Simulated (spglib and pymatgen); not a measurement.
Space group Pnnm (No. 58); a = 5.965 Å, b = 6.724 Å, c = 3.243 Å, α = 90.00°, β = 90.00°, γ = 90.00°

```tsv
atom	site	symmetry	x	y	z
Sb	4g	..m	0.1819	0.3585	0.0000
Os	2a	..2/m	0.0000	0.0000	0.0000
```

Problem. Do the factor-group analysis of the Γ-point phonons.

Solution. Point group mmm, 6 atoms in the primitive cell, 18 modes. Γ = 2Ag + 2B1g + B2g + B3g + 2Au + 2B1u + 4B2u + 4B3u. Acoustic: B1u + B2u + B3u. IR active: B1u + 3B2u + 3B3u. Raman active: 2Ag + 2B1g + B2g + B3g. Silent: 2Au. (Labels as in phonopy's character tables, standard setting.)

Problem. Which tensor components does the point group allow?

Solution. 
```
Property                                                                               Result
------------------------  -------------------------------------------------------------------
Point group                                                                               mmm
Centre of inversion                                                                       yes
Chiral (Sohncke) group                                                                     no
Spontaneous polarisation                                                            forbidden
Dielectric tensor                                       3 independent; non-zero ε11, ε22, ε33
Piezoelectric tensor                                                                 all zero
Elastic tensor            9 independent; non-zero C11, C12, C13, C22, C23, C33, C44, C55, C66
```

(Cartesian frame: a along x, b in the xy plane; Voigt indices.)

Coordinates from mp-2695 of the Materials Project (computed, not measured). Analysis: spglib and pymatgen, 0.01 Å.
